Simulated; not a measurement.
**Settings compared: LaP**

input.yaml:

```yaml
crystal:
  lattice:
    - [0.0, 2.957818, 2.957818]
    - [2.957818, 0.0, 2.957818]
    - [2.957818, 2.957818, 0.0]
  atoms:
    - { symbol: P, position: [0.5, 0.5, 0.5] }
    - { symbol: La, position: [0.0, 0.0, 0.0] }
  symmetry: { tolerance: 0.0003 }
kpoints:
  mp_grid: { grid: [5, 5, 5], shift: [0, 0, 0] }
magnetization:
  spin_polarized: false
scf:
  occupations: { method: fermi_dirac, width: 0.1105 }
hamiltonian:
  pseudopotentials: { kind: paw }
  xc: r2scan
basis:
  ecutwfc: 500
output:
  forces: true
  stress: true
  eigenvalues: true
relax:
  max_steps: 40
  cell: {}
```

Run with:

```bash
dft run input.yaml --threads 1 --pin off --max-ram 2560MiB --backend cpu --events-out ev --progress --plain --runs-dir out
```

Origin of the cell: a known structure type with other elements, at an estimated volume, so it need not be a known compound.

Output of this run (shortened):

```
SCF iter   1: F=—  HF=-7027.343907 eV  Δρ=7.82e-3  dr2=5.49e-2  dr2_τ=9.81e-3
SCF iter   2: F=—  HF=-7027.393589 eV  Δρ=4.48e-3  dr2=1.87e-2  dr2_τ=3.40e-4
SCF iter   3: F=—  HF=-7027.389647 eV  Δρ=8.84e-4  dr2=4.29e-4  dr2_τ=5.34e-5
SCF iter   4: F=—  HF=-7027.389680 eV  Δρ=3.36e-4  dr2=8.59e-5  dr2_τ=2.54e-6
SCF iter   5: F=—  HF=-7027.389689 eV  Δρ=1.18e-4  dr2=8.97e-6  dr2_τ=7.85e-8
SCF iter   6: F=—  HF=-7027.389691 eV  Δρ=3.17e-5  dr2=1.01e-6  dr2_τ=1.46e-8
SCF iter   7: F=-7027.389691 eV  HF=-7027.389691 eV  Δρ=6.23e-6  dr2=3.81e-8  dr2_τ=1.49e-10
relax step   1: F+E_penalty+E_count = -7027.389691 eV  Δ(F+E_penalty+E_count) = +0.000e0 eV  max|allowed force component| = 0.0 eV/Å  Δτ_max = 0.0000 Å  P = +6.920 GPa  Ω = 51.754 Å³  (7 SCF […]
relax step   2: F+E_penalty+E_count = -7027.423639 eV  Δ(F+E_penalty+E_count) = -3.395e-2 eV  max|allowed force component| = 0.0 eV/Å  Δτ_max = 0.0000 Å  P = -4.240 GPa  Ω = 59.698 Å³  energy […]
relax step   3: F+E_penalty+E_count = -7027.474810 eV  Δ(F+E_penalty+E_count) = -5.117e-2 eV  max|allowed force component| = 0.0 eV/Å  Δτ_max = 0.0000 Å  P = -0.520 GPa  Ω = 56.409 Å³  energy […]
relax step   4: F+E_penalty+E_count = -7027.475511 eV  Δ(F+E_penalty+E_count) = -7.009e-4 eV  max|allowed force component| = 0.0 eV/Å  Δτ_max = 0.0000 Å  P = +0.052 GPa  Ω = 55.978 Å³  energy […]
relax step   5: F+E_penalty+E_count = -7027.475511 eV  Δ(F+E_penalty+E_count) = -3.495e-7 eV  max|allowed force component| = 0.0 eV/Å  Δτ_max = 0.0000 Å  P = +0.002 GPa  Ω = 56.015 Å³  energy […]
relax step   6: F+E_penalty+E_count = -7027.476245 eV  Δ(F+E_penalty+E_count) = -7.331e-4 eV  max|allowed force component| = 0.0 eV/Å  Δτ_max = 0.0000 Å  P = +0.001 GPa  Ω = 56.015 Å³  stress off target by 5.02e-4 GPa […]
SCF 6 converged in 6 iterations: F = -7027.476245 eV  dr2 = 2.37e-12
basis re-selected at this cell: Δ(F+E_penalty+E_count) = -7.331e-4 eV, ΔP = -0.001 GPa vs the last step (what re-selecting the basis moved, of the pressure what is left beyond the Pulay corre […]
SCF converged after 6 iterations
Free energy (F): -7027.476245 eV
Harris-Foulkes:  -7027.476245 eV  (|F-HF|=7.28e-12)
Internal energy: -7027.462011 eV  (E = F + TS)
E sigma→0 (E₀):  -7027.469128 eV
Entropy (-TS):   -0.014233 eV (-7.117 meV/atom)
Fermi energy:    8.840036 eV
--- Per-component energies (eV) ---
  E_band       = -50.083781
  E_kinetic    = 260.670199
  E_local      = -398.476427  (includes V_loc(G=0)·N_el)
  E_nonlocal   = 127.759420
  E_hartree    = 122.834879
  E_xc         = -190.891941
  E_vxc        = -225.371937  (∫ρ·V_xc dr)
  E_paw        = -6013.744644  (= ΣΔE_a)
  E_vpaw       = -71.128217  (= ΣTr[D̂ρ^β])
  E_aug_tail   = 0.000001  (compensation charges beyond the density's cutoff)
  E_vtau       = 10.793437  (kinetic-family band-sum trace: ∫τ·v_τ [+ j·A + Jᵃ·Aᵃ] dr)
  E_ewald      = -935.591168
  E_core_change = -0.022330  (= ΣΔE_core)
  E_smearing   = -0.014233  (= −TS)
  Σ components = -7027.476245   (vs F -7027.476245, Δ=0.00e0)
--- Forces (eV/Å), atoms counted from 1 ---
  atom   1  P      0.000000    -0.000000     0.000000
  atom   2  La     0.000000     0.000000     0.000000
  max |Σ_I F_I| component: 0.0 eV/Å
--- Stress (GPa, compression-positive) ---
        0.000502      -0.000000      -0.000000
       -0.000000       0.000502      -0.000000
       -0.000000      -0.000000       0.000502
  P = ⅓ Tr σ = 0.0005 GPa (0.005 kbar)
--- Relaxed structure (5 steps of the walk, 5 accepted, 1 SCFs on fresh bases) ---
  F+E_penalty+E_count = -7027.476245 eV   max|allowed force component| = 0.0 eV/Å   (the final SCF, on the basis selected at the relaxed cell)
  cell:  # Å, volume = 56.0155 Å³
    - [0.0, 3.036869, 3.036869]
    - [3.036869, 0.0, 3.036869]
    - [3.036869, 3.036869, 0.0]
  atoms:
    - { symbol: P, position: [0.5, 0.5, 0.5] }
    - { symbol: La, position: [0.0, 0.0, 0.0] }
```

The same input was run again with these changes:

1. `kpoints.mp_grid.shift` [0, 0, 0] → [0.5, 0.5, 0.5]; `scf.occupations.method` fermi_dirac → cold; `scf.occupations.width` 0.1105 → 0.2
2. `accuracy` default → medium; `kpoints.mp_grid.shift` [0, 0, 0] → [0.5, 0.5, 0.5]; `scf.eigensolver.kind` default → davidson; `basis.precision` default → f64
3. `basis.ecutrho_ratio` default → 9; `scf.convergence.dr2_threshold` default → 1.0e-06; `hamiltonian.pseudopotentials` { kind: paw } → { kind: nc }
4. `scf.convergence.dr2_threshold` default → 1.0e-08; `scf.mixing.preconditioner` default → kerker_dos

| run | end | SCF iterations | volume (Å³/atom) | max force component (eV/Å) | moment (μB) | ΔE(σ→0) (meV/atom) |
| --- | --- | --- | --- | --- | --- | --- |
| base | converged | 35 | 28.01 | 0.000 | – | 0 |
| 1 | converged | 50 | 27.97 | 0.000 | – | -9.74 |
| 2 | converged | 40 | 27.97 | 0.000 | – | -9.19 |
| 3 | converged | 89 | 29.22 | 0.000 | – | – |
| 4 | converged | 36 | 28.01 | 0.000 | – | 0.00 |

Energies are compared only where functional, datasets, charge and starting cell are the same.

Not properties of the system: run 1 (too coarse or loose: `scf.occupations.width` = 0.2).

Caveats of the base run: no spin-orbit coupling, though heavy elements are present; the k mesh is coarse if the cell is a metal; the relaxation held the start's symmetry, so the end may be a saddle point.

Run 1: the k mesh keeps only part of the crystal's symmetry; wide smearing.
Run 2: the k mesh keeps only part of the crystal's symmetry.
Run 3: the SCF threshold is loose for forces; the cutoff lies below the datasets' advice.

The base run took 11 s on 1 thread of Arm Neoverse V2, on a shared host, peak memory 0.45 GiB, from the program's own first density.
